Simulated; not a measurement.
Consider the following.

B₆P:
```
CELL_PARAMETERS angstrom
      2.98963     1.72606     3.94286
     -2.98963     1.72606     3.94286
      0.00000    -3.45213     3.94286
ATOMIC_POSITIONS crystal
  B  0.18389 0.71752 0.18389
  B  0.81611 0.28248 0.81611
  B  0.18389 0.18389 0.71752
  B  0.81611 0.81611 0.28248
  B  0.71752 0.18389 0.18389
  B  0.28248 0.81611 0.81611
  B  0.01277 0.32657 0.01277
  B  0.98723 0.67343 0.98723
  B  0.01277 0.01277 0.32657
  B  0.98723 0.98723 0.67343
  B  0.32657 0.01277 0.01277
  B  0.67343 0.98723 0.98723
  P  0.40514 0.40514 0.40514
  P  0.59486 0.59486 0.59486
```

This is the r²SCAN-relaxed structure.

Problem. All from r²SCAN (plane waves, PAW), unless another level is named. Estimate the Bader charges.

Solution. B +0.12 to +0.14, P -0.81 e.

Space group R-3m. The workflow started from a Materials Project entry (that database holds measured and hypothetical structures alike); the Crystallography Open Database copy checked does not list it. Its standing as an ambient phase is unchecked. The r²SCAN relaxation kept the symmetry of its start; its stability against distortions is not shown here.

Potentials: the earlier of the program's two PAW sets. The files were generated under PBE; for other functionals the program regenerates the frozen cores, and for LDA and PBEsol the local potential too.
